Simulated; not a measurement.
# CdAg: stiffness from a series of strains

```xyz
2
Lattice="3.3300 0.0000 0.0000 0.0000 3.3300 0.0000 0.0000 0.0000 3.3300" Properties=species:S:1:pos:R:3 pbc="T T T"
Cd    1.6650    1.6650    1.6650
Ag    0.0000    0.0000    0.0000
```

Atom numbers follow the list: Cd1, Ag2.

The cell is COD entry 9008796, as deposited and not checked against the literature; nothing was relaxed.

Computed with DFT, PBEsol, all-electron LAPW, scalar-relativistic.

The runs use a Γ-centred 12×12×12 k mesh, Fermi–Dirac smearing of 0.05 eV, basis error target 0.25 meV/atom, no spin polarisation.

The strain is applied along the Cartesian axes of the cell as listed (γ is the engineering shear, twice εxy = εyz = εzx). Fractional coordinates are held (clamped ions).

σ is the change of stress from the unstrained cell, whose pressure is -1.69 GPa (positive in compression); in σ tension is positive, so slopes are stress–strain coefficients at that pressure. In a metal the k mesh adds noise.

Only quantities that a quadratic follows smoothly over the whole series are listed; rougher ones are left out.

| γ | σxy (GPa) |
| --- | --- |
| -0.0200 | -1.02 |
| 0.0000 | 0.00 |
| 0.0100 | 0.52 |
| 0.0200 | 1.04 |

Q: Fit the series and read off the stiffness at zero strain.

A: Least-squares fits y = p0 + p1 x + p2 x² to the rows give σxy (GPa): p1 = 51.5, p2 = 23. So C44 (clamped ions) = 52 GPa.

Q: One run, at γ = -0.0100, is withheld. Predict its row.

A: The fits give -0.51; the run gave -0.45.

Cost: 5 timed runs behind this (inputs of 2 atoms) took 51 to 86 s of wall time each (median 78 s), on one thread of Arm Neoverse V1 or Arm Neoverse V2. Launch command: `dft run input.yaml --threads 1 --pin off --max-ram 3072MiB --backend cpu --events-out ev --progress --plain --runs-dir out`. The hosts were shared, and the program was a development build.
